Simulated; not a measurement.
**Cu₂SnRhS₄: settings compared**

The command:

```bash
dft run input.yaml --threads 1 --pin off --max-ram 2560MiB --backend cpu --events-out ev --progress --plain --runs-dir out
```

input.yaml:

```yaml
crystal:
  lattice:
    - [0.0, 5.487192, 0.0]
    - [5.487192, 0.0, 0.0]
    - [2.743596, 2.743596, -5.486073]
  atoms:
    - { symbol: Sn, position: [0.5, 0.5, 0.0] }
    - { symbol: Rh, position: [0.0, 0.0, 0.0] }
    - { symbol: S, position: [0.3753, 0.3753, 0.7336] }
    - { symbol: S, position: [0.6247, 0.1089, 0.2664] }
    - { symbol: S, position: [0.8911, 0.8911, 0.7336] }
    - { symbol: S, position: [0.1089, 0.6247, 0.2664] }
    - { symbol: Cu, position: [0.75, 0.25, 0.5] }
    - { symbol: Cu, position: [0.25, 0.75, 0.5] }
  symmetry: { tolerance: 0.0003 }
kpoints:
  mp_grid: { grid: [4, 4, 4], shift: [0, 0, 0] }
magnetization:
  spin_polarized: false
scf:
  occupations: { method: fermi_dirac, width: 0.0155 }
hamiltonian:
  pseudopotentials: { kind: paw }
  xc: pbe
basis:
  ecutwfc: 420
output:
  forces: true
  stress: true
  eigenvalues: true
  write_density: true
  write_potential: true
  elf: true
  volumetric_format: npy
```

Origin of the cell: a known structure type with other elements, at an estimated volume, so it need not be a known compound.

Output of this run (shortened):

```
Pseudopotentials: kind: paw
Pseudopotential: Sn, paw, valence charge 14, recommended cutoff 420 eV (normal), Sn.paw
Pseudopotential: Rh, paw, valence charge 17, recommended cutoff 420 eV (normal), Rh.paw
Pseudopotential: S, paw, valence charge 6, recommended cutoff 420 eV (normal), S.paw
Pseudopotential: Cu, paw, valence charge 19, recommended cutoff 420 eV (normal), Cu.paw
Functional definition: PBE
  exchange = pbe_x(kappa = kappa, mu = beta*pi^2/3)
  correlation = pbe_c(beta = beta)
Crystal: 8 atoms, lattice volume = 165.182 Å³
Basis set: ecut = 420 eV, 3243 PW (Γ), exchange–correlation on 80×80×90 points (8 copies of the dense FFT grid, shifted against one another)
Bands: 56, of which v1, the nominal top of the filled ones, is band 47 counted from 1 (46 counted from 0)
Symmetry: 8 space group operations
[… 10 lines left out …]
Initial density: superposition of atomic densities (neutral atoms: chi_scale 0, normalization atom), corrected by the library's trained network
Functional: x = pbe(κ = 0.804, μ = 0.219515), c = pbe(β = 0.066725)
SCF iter   1: F=—  HF=-29287.381216 eV  Δρ=8.27e-3  dr2=1.72e-1
SCF iter   2: F=—  HF=-29287.365357 eV  Δρ=2.59e-3  dr2=7.56e-3  defer=38
SCF iter   3: F=—  HF=-29287.369377 eV  Δρ=4.28e-3  dr2=2.00e-2  defer=38
SCF iter   4: F=—  HF=-29287.366168 eV  Δρ=8.16e-4  dr2=6.58e-4  defer=38
SCF iter   5: F=—  HF=-29287.366055 eV  Δρ=1.80e-4  dr2=4.17e-5  defer=38
SCF iter   6: F=—  HF=-29287.366014 eV  Δρ=2.71e-5  dr2=8.08e-7  defer=38
SCF iter   7: F=-29287.366014 eV  HF=-29287.366014 eV  Δρ=7.34e-6  dr2=5.71e-8
SCF 1 converged in 7 iterations: F = -29287.366014 eV  dr2 = 5.71e-8
SCF converged after 7 iterations
Free energy (F): -29287.366014 eV
Harris-Foulkes:  -29287.366014 eV  (|F-HF|=1.68e-8)
Internal energy: -29287.362024 eV  (E = F + TS)
E sigma→0 (E₀):  -29287.364019 eV
Entropy (-TS):   -0.003990 eV (-0.499 meV/atom)
Fermi energy:    8.615847 eV
--- Per-component energies (eV) ---
  E_band       = -1407.248347
  E_kinetic    = 1782.647104
  E_local      = -15600.256745  (includes V_loc(G=0)·N_el)
  E_nonlocal   = 1229.221901
  E_hartree    = 6849.031784
  E_xc         = -1166.016177
  E_vxc        = -947.684651  (∫ρ·V_xc dr)
  E_paw        = -13461.456723  (= ΣΔE_a)
  E_vpaw       = -1569.261746  (= ΣTr[D̂ρ^β])
  E_aug_tail   = 0.001463  (compensation charges beyond the density's cutoff)
  E_ewald      = -8920.534630
  E_smearing   = -0.003990  (= −TS)
  Σ components = -29287.366014   (vs F -29287.366014, Δ=0.00e0)
--- Forces (eV/Å), atoms counted from 1 ---
  atom   1  Sn     0.000000     0.000000    -0.000000
  atom   2  Rh     0.000000     0.000000    -0.000000
  atom   3  S     -0.532618    -0.532618     0.106707
  atom   4  S     -0.532618     0.532618    -0.106707
  atom   5  S      0.532618     0.532618     0.106707
  atom   6  S      0.532618    -0.532618    -0.106707
  atom   7  Cu    -0.000000     0.000000     0.000000
  atom   8  Cu    -0.000000     0.000000     0.000000
  max |Σ_I F_I| component: 6.22e-17 eV/Å
--- Stress (GPa, compression-positive) ---
       -1.727377      -0.000000      -0.000000
       -0.000000      -1.727377      -0.000000
       -0.000000      -0.000000      -1.761502
  P = ⅓ Tr σ = -1.7388 GPa (-17.388 kbar)
```

The same input was run again with these changes:

1. `hamiltonian.dispersion` default → d3bjatm
2. `hamiltonian.xc` pbe → r2scan; `kpoints.mp_grid.shift` [0, 0, 0] → [0.5, 0.5, 0.5]
3. `scf.mixing.preconditioner` default → resta
4. `magnetization` { spin_polarized: false } → { spin_polarized: true, initial_magnetization: 15 }; `scf.max_iter` default → 50; typed moments: none

```json
{"run": "base", "end": "converged", "SCF iterations": "7", "P (GPa)": "-1.74", "max force component (eV/Å)": "0.533", "moment (μB)": "–", "ΔE(σ→0) (meV/atom)": "0"}
{"run": "1", "end": "converged", "SCF iterations": "7", "P (GPa)": "-4.30", "max force component (eV/Å)": "0.533", "moment (μB)": "–", "ΔE(σ→0) (meV/atom)": "–"}
{"run": "2", "end": "converged", "SCF iterations": "11", "P (GPa)": "-3.97", "max force component (eV/Å)": "0.413", "moment (μB)": "–", "ΔE(σ→0) (meV/atom)": "–"}
{"run": "3", "end": "converged", "SCF iterations": "10", "P (GPa)": "-1.74", "max force component (eV/Å)": "0.533", "moment (μB)": "–", "ΔE(σ→0) (meV/atom)": "0.00"}
{"run": "4", "end": "converged", "SCF iterations": "30", "P (GPa)": "-1.74", "max force component (eV/Å)": "0.533", "moment (μB)": "0.00", "ΔE(σ→0) (meV/atom)": "0.00"}
```

Energies are compared only where functional, datasets, charge and starting cell are the same.

Caveats of the base run: no moments, though an odd count or open d shells may carry them; the k mesh is coarse if the cell is a metal.

Run 2: the cutoff lies below the datasets' advice; the k mesh keeps only part of the crystal's symmetry.

Time of the base run: 12 s of wall time on 1 CPU thread(s) of a shared host, from the program's own first density.
